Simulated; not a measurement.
Forces come from r2SCAN in a plane-wave code: a Langevin thermostat at fixed volume, 1000 K, steps of 2 fs. Spin polarisation is off, nuclei are classical, and the run is far too short for thermal averages. The structure comes from a prototype and may be hypothetical.

```yaml
crystal:
  lattice:
    - [8.5400619002, 0.0, 0.0]
    - [-4.2700309501, 7.3959105555, 0.0]
    - [0.0, 0.0, 5.1444468281]
  atoms:
    - { symbol: Sr, position: [0.1666666667, 0.3333333333, -0.0625] }
    - { symbol: Sr, position: [0.3333333333, 0.1666666667, 0.4375] }
    - { symbol: O, position: [0.1666666667, 0.3333333333, 0.4375] }
    - { symbol: O, position: [0.3333333333, 0.1666666667, 0.9375] }
    - { symbol: Sr, position: [0.1666666667, 0.8333333333, -0.0625] }
    - { symbol: Sr, position: [0.3333333333, 0.6666666667, 0.4375] }
    - { symbol: O, position: [0.1666666667, 0.8333333333, 0.4375] }
    - { symbol: O, position: [0.3333333333, 0.6666666667, 0.9375] }
    - { symbol: Sr, position: [0.6666666667, 0.3333333333, -0.0625] }
    - { symbol: Sr, position: [0.8333333333, 0.1666666667, 0.4375] }
    - { symbol: O, position: [0.6666666667, 0.3333333333, 0.4375] }
    - { symbol: O, position: [0.8333333333, 0.1666666667, 0.9375] }
    - { symbol: Sr, position: [0.6666666667, 0.8333333333, -0.0625] }
    - { symbol: Sr, position: [0.8333333333, 0.6666666667, 0.4375] }
    - { symbol: O, position: [0.6666666667, 0.8333333333, 0.4375] }
    - { symbol: O, position: [0.8333333333, 0.6666666667, 0.9375] }
kpoints:
  mp_grid: { grid: [3, 3, 4] }
hamiltonian:
  xc: r2scan
scf:
  occupations: { method: fermi_dirac, width: 0.086 }
md:
  ensemble: nvt_langevin
  temperature: 1000
  timestep: 2.0
  n_steps: 40
  initial_velocities: maxwell_boltzmann
  seed: 1477
```

Run as `dft run input.yaml --threads 4 --pin off --max-ram 3686MiB --backend cpu --events-out ev --progress --plain --runs-dir out`.

```tsv
step	t (fs)	T (K)	free energy F from step 0 (meV/atom)	kinetic energy (meV/atom)	largest force (eV/Å)
0	0	938	0.0	121.2	0.00
1	2	939	1.0	121.3	0.20
2	4	965	4.1	124.7	0.38
3	6	1009	9.2	130.5	0.55
4	8	1012	16.4	130.8	0.72
5	10	943	25.1	121.9	0.87
6	12	873	34.6	112.8	1.05
7	14	762	44.6	98.5	1.23
8	16	729	54.8	94.2	1.47
9	18	641	64.8	82.8	1.73
```

The temperature goes from 938 K to 641 K in 18 fs. The thermostat hasn't had time to restore it. The atoms start on their lattice sites with kinetic energy alone, so much of it first passes into potential energy. By the last step the atoms have moved 0.14 Å in the root mean square, the drift of the whole cell taken out, 0.26 Å at most. The job's limit cut the run after 9 of 40 steps.

Positions (Å) and forces (eV/Å) at step 9:
```
Sr   0.024   2.543  -0.311    -0.789  -0.307  -0.111
Sr   2.216   1.158   2.251    -0.818   0.265  -0.016
O   -0.185   2.536   2.303     0.881  -0.300  -0.289
O    1.900   1.190   4.785     1.416  -0.124   0.078
Sr  -2.077   6.048  -0.278    -0.712   0.993  -1.229
Sr  -0.081   4.929   2.269     0.656  -0.273   0.118
O   -2.110   6.070   1.992    -0.151   0.829   1.380
O   -0.067   4.975   4.820     0.957  -0.166   0.041
Sr   4.257   2.545  -0.338     0.088  -0.774  -0.069
Sr   6.421   1.230   2.213    -0.354  -0.161   0.350
O    4.254   2.553   2.319    -0.041  -0.484  -0.409
O    6.452   1.158   4.721    -0.428   0.486   0.471
Sr   2.138   6.189  -0.230    -0.047  -0.534  -0.725
Sr   4.345   4.978   2.179    -0.802  -0.177   0.645
O    2.025   6.066   2.295     0.726   0.435  -0.184
O    4.392   4.865   4.814    -0.581   0.291  -0.051
```

Run time: the r2SCAN dynamics run behind this (16 atoms in its input) was stopped at its time limit after 7.6 min of wall time on 4 threads (processor not recorded). The program was a development build.
